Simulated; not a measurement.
CsGeI$_{3}$:
```cif
data_Cs3Ge3I9
_chemical_formula_sum 'Cs3 Ge3 I9'
_space_group_name_H-M_alt 'R3m :H'
_space_group_IT_number 160
_space_group_name_Hall 'R 3 -2"'
_cell_length_a 8.50487
_cell_length_b 8.50487
_cell_length_c 10.86061
_cell_angle_alpha 90.000
_cell_angle_beta 90.000
_cell_angle_gamma 120.000
loop_
_atom_site_label
_atom_site_type_symbol
_atom_site_symmetry_multiplicity
_atom_site_Wyckoff_symbol
_atom_site_fract_x
_atom_site_fract_y
_atom_site_fract_z
_atom_site_occupancy
Cs1 Cs 3 a 0.00000 0.00000 0.59717 1
Ge1 Ge 3 a 0.00000 0.00000 0.12671 1
I1 I 9 b 0.32872 0.16436 0.25471 1
```
(The calculation used a cell of 5 atoms; values per cell refer to that cell.)

Relaxed with PBE.

### Question
Tabulate the valence density and the electron localisation function along the shortest Ge–I contact (2.79 Å), the unnamed program at the PBE level (PAW).

### Answer


```csv
distance from Ge (Å),density (e/Å³),ELF
0.28,23.10,0.02
0.42,8.60,0.07
0.56,2.90,0.20
0.70,1.20,0.34
0.84,0.64,0.39
0.98,0.43,0.40
1.12,0.36,0.45
1.26,0.34,0.54
1.40,0.36,0.62
1.54,0.44,0.66
1.68,0.56,0.64
1.81,0.76,0.59
1.95,1.02,0.56
2.09,1.95,0.50
2.23,5.02,0.37
2.37,10.01,0.23
2.51,14.84,0.16
```

The density is the valence pseudo-density with augmentation charge, so density and ELF within about 1 Å of a nucleus are not all-electron values.

The workflow started from a Materials Project entry (that database holds measured and hypothetical structures alike); the Crystallography Open Database files this formula in space group No. 160, but the cells were not matched. Its standing as an ambient phase is unchecked. The PBE relaxation kept the symmetry of its start; of distortions, only those at the zone centre were tested. Scalar-relativistic: spin–orbit coupling is off unless named, which matters more the heavier the elements.

Potentials: the later of the program's two PAW sets.
